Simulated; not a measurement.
Given:

Ga2Pt:
```cif
data_Ga8Pt4
_chemical_formula_sum 'Pt4 Ga8'
_space_group_name_H-M_alt 'Fm-3m'
_space_group_IT_number 225
_space_group_name_Hall '-F 4 2 3'
_cell_length_a 6.00765
_cell_length_b 6.00765
_cell_length_c 6.00765
_cell_angle_alpha 90.000
_cell_angle_beta 90.000
_cell_angle_gamma 90.000
loop_
_atom_site_label
_atom_site_type_symbol
_atom_site_symmetry_multiplicity
_atom_site_Wyckoff_symbol
_atom_site_fract_x
_atom_site_fract_y
_atom_site_fract_z
_atom_site_occupancy
Pt1 Pt 4 a 0.00000 0.00000 0.00000 1
Ga1 Ga 8 c 0.25000 0.25000 0.25000 1
```
(The calculation used a cell of 3 atoms; values per cell refer to that cell.)

This is the PBE-relaxed structure.

**Question.** All from PBE (plane waves, PAW), unless another level is named. Give the formation energy from the elements (no fitted shifts).

**Answer.** -0.57 eV/atom.

**Question.** Next, the density of states at the Fermi level?

**Answer.** 0.42 states/eV per atom (mean over ±0.08 eV).

The workflow started from an entry of the Crystallography Open Database (COD). Whether it is the stable phase at ambient conditions was not checked. The cell was relaxed with PBE under the symmetry of its start; whether a distortion lowers the energy is not shown. The run is not spin-polarised. The references are the lowest solids computed at this level, not always the standard phases. Spin–orbit coupling is left out wherever it is not named.

Potentials: the later of the program's two PAW sets.
